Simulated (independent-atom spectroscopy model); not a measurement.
**Angle-resolved photoemission from 1.3 nm InSb on InP**

Calculated: angle-resolved photoelectron peak ratio of a uniform film on a substrate, with effective attenuation lengths from TPP-2M inelastic mean free paths (nominal band gaps) corrected for elastic scattering by the single-scattering albedo, Dirac-Hartree-Slater cross sections, magic-angle geometry in the dipole approximation. Angles are from the surface normal. Film InSb (5.5 g/cm³) on InP (4.81 g/cm³), photon energy 1486.7 eV, peaks Sb 3d5/2 (film) and P 2s (substrate).

Attenuation lengths: 1.95 nm for the film peak in the film, 2.52 nm for the substrate peak in the film and 2.38 nm in the substrate.

The ratio is R = R∞·[1 − exp(−d/(L_f cos θ))]/exp(−d/(L_s cos θ)), with L_f and L_s the first two lengths and R∞ = 7.825 the ratio of the bulk signals, which holds the third.

```csv
emission angle (°),film/substrate ratio
0,6.37
10,6.49
20,6.87
30,7.61
40,8.90
45,9.89
50,11.3
55,13.2
```
